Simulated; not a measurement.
A decomposition energy, worked out: Al5InN6

Theory: DFT PBE, scalar-relativistic, plane waves, PAW. All cells share a 420 eV cutoff and Γ-centred k meshes spaced at most about 0.3 Å⁻¹ (2π included). No spin polarisation.

Formation energies are uncorrected and refer to the elements' standard structures at the same level (N₂ as a molecule).

All energies are static (0 K, no zero-point motion).

A trial structure of Al5InN6 (reached from: Al and In ordered on rock salt sites; relaxed: space group P4/mmm (No. 123), a = 2.987 Å, c = 12.617 Å) has a formation energy of -0.804 eV/atom. At its composition the lowest mixture among the elements and 5 reference phases computed alike (others may be missing) consists of these:

| phase | source | ΔE_f (eV/atom) |
| --- | --- | --- |
| In (solid) | element | -0.002 |
| N2 (gas) | element | 0.000 |
| AlN (P6_3mc) | COD | -1.368 |

The lowest database cell of In (-0.002) lies slightly below the reference, hence the non-zero entry.

Problem. Write the balanced decomposition and find its energy per atom, per formula unit and per mole of formula units.

Solution. Balancing Al, In and N gives 2 Al5InN6 → 2 In + N2 + 10 AlN. The left side holds 24 atoms, and the products take 2/24 (In), 2/24 (N2) and 20/24 (AlN) of them. The mixture therefore lies at 2/24 × (-0.002) + 2/24 × (0.000) + 20/24 × (-1.368) = -1.140 eV/atom. The reaction energy is -1.140 − (-0.804) = -0.336 eV/atom. Times 12 atoms that is -4.032 eV per Al5InN6, and times 96.485 it is -389 kJ per mole of Al5InN6. Decomposition is downhill, so the trial structure is unstable against this mixture. Entropy of the gas would favour the products further at finite temperature.
